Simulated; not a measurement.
CoP2 in space group P2_1/c (No. 14; Co on 4e, P on 4e, P on 4e) under volume change, PBEsol (plane waves, PAW), shape and atoms relaxed at each volume.

```
V (Å³/atom)  E − E(relaxed) (meV/atom)     P (GPa)  gap on the k-mesh (eV)
-----------  -------------------------  ----------  ----------------------
11.503                            70.2       21.56                    0.50
11.882                      (withheld)  (withheld)              (withheld)
12.261                      (withheld)  (withheld)              (withheld)
12.641                             0.0        0.00                    0.52
13.020                             6.2       -5.13                    0.52
13.399                            23.7       -9.47                    0.52
13.778                            50.5      -13.14                    0.51
```

Problem. What belongs in the gaps?

Solution. 
- 12.261, E − E(relaxed) (meV/atom): 6.9
- 12.261, P (GPa): 6.04
- 12.261, gap on the k-mesh (eV): 0.52
- 11.882, E − E(relaxed) (meV/atom): 29.4
- 11.882, P (GPa): 13.16
- 11.882, gap on the k-mesh (eV): 0.51

Problem. What does a third-order Birch–Murnaghan fit give for V₀, B₀ and B′?

Solution. V₀ = 12.64 Å³/atom, B₀ = 185 GPa, B′ = 4.5.

The workflow started from a Materials Project entry (that database holds measured and hypothetical structures alike); the Crystallography Open Database copy checked does not list it. Whether it is the stable phase at ambient conditions was not checked. The PBEsol relaxation kept the symmetry of its start; whether a distortion lowers the energy is not shown. The run is not spin-polarised.

Potentials: the later of the program's two PAW sets.
